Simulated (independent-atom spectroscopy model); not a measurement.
# X-ray reflectivity of MgO / CdTe / Si

Simulated: specular X-ray reflectivity by Parratt recursion with Névot-Croce roughness and Henke factors; no beam divergence or background; θ is the grazing angle of incidence, not 2θ. Photon energy 8047.8 eV; layers from the top.

```
layer  density (g/cm³)  thickness (nm)  roughness of its top (nm)
  MgO             3.41            13.1                       0.39
 CdTe             5.71            40.2                       0.87
   Si             2.33       substrate                        0.2
```

| θ (°) | log₁₀ R |
| --- | --- |
| 0.07 | 0.00 |
| 0.09 | 0.00 |
| 0.11 | 0.00 |
| 0.13 | -0.01 |
| 0.15 | -0.01 |
| 0.17 | -0.01 |
| 0.19 | -0.01 |
| 0.21 | -0.01 |
| 0.23 | -0.02 |
| 0.25 | -0.03 |
| 0.27 | -0.06 |
| 0.29 | -0.14 |
| 0.31 | -0.50 |
| 0.33 | -2.08 |
| 0.35 | -1.99 |
| 0.37 | -1.37 |
| 0.39 | -1.59 |
| 0.41 | -1.33 |
| 0.43 | -1.36 |
| 0.45 | -1.76 |
| 0.47 | -1.68 |
| 0.49 | -1.67 |
| 0.51 | -2.17 |
| 0.53 | -2.56 |
| 0.55 | -2.25 |
| 0.57 | -2.64 |
| 0.59 | -3.75 |
| 0.61 | -2.57 |
| 0.63 | -2.60 |
| 0.65 | -3.29 |
| 0.67 | -2.67 |
| 0.69 | -2.38 |
| 0.71 | -2.58 |
| 0.73 | -3.08 |
| 0.75 | -2.72 |
| 0.77 | -2.54 |
| 0.79 | -2.82 |
| 0.81 | -3.59 |
| 0.83 | -3.12 |
| 0.85 | -2.95 |
| 0.87 | -3.39 |
| 0.89 | -4.54 |
| 0.91 | -3.31 |
| 0.93 | -3.23 |
| 0.95 | -3.89 |
| 0.97 | -3.83 |
| 0.99 | -3.19 |
| 1.01 | -3.19 |
| 1.03 | -3.73 |
| 1.05 | -3.83 |
| 1.07 | -3.29 |
| 1.09 | -3.28 |
| 1.11 | -3.80 |
| 1.13 | -4.28 |
| 1.15 | -3.58 |
| 1.17 | -3.55 |
| 1.19 | -4.17 |
| 1.21 | -4.66 |
| 1.23 | -3.78 |
| 1.25 | -3.77 |

The reflectivity stays below one half from 0.31° on. Away from its ends the grid shows 13 minima deeper than 0.02 in log₁₀ R, and log₁₀ R is -3.8 at 1.25°.
